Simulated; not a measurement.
Consider the following.

MgO:
```
MgO
1.0
    3.24678     0.00000     0.00000
   -1.62339     2.81180     0.00000
    0.00000     0.00000    10.39602
Mg O
4 4
Direct
  0.33333   0.66667   0.96954
  0.66667   0.33333   0.46954
  0.00000   0.00000   0.22089
  0.00000   0.00000   0.72089
  0.33333   0.66667   0.77997
  0.66667   0.33333   0.27997
  0.00000   0.00000   0.52959
  0.00000   0.00000   0.02959
```

This is the r²SCAN-relaxed structure.

All from DFT-r²SCAN with PAW potentials, unless another level is named. Give the Bader charges.

Mg +1.73, O -1.73 e.

Space group P6_3mc. The workflow started from a Materials Project entry (that database holds measured and hypothetical structures alike); the Crystallography Open Database copy checked does not list it. It is not the phase usual at ambient conditions (space group No. 225). The cell was relaxed with r²SCAN under the symmetry of its start; its stability against distortions is not shown here.

Potentials: the later of the program's two PAW sets.
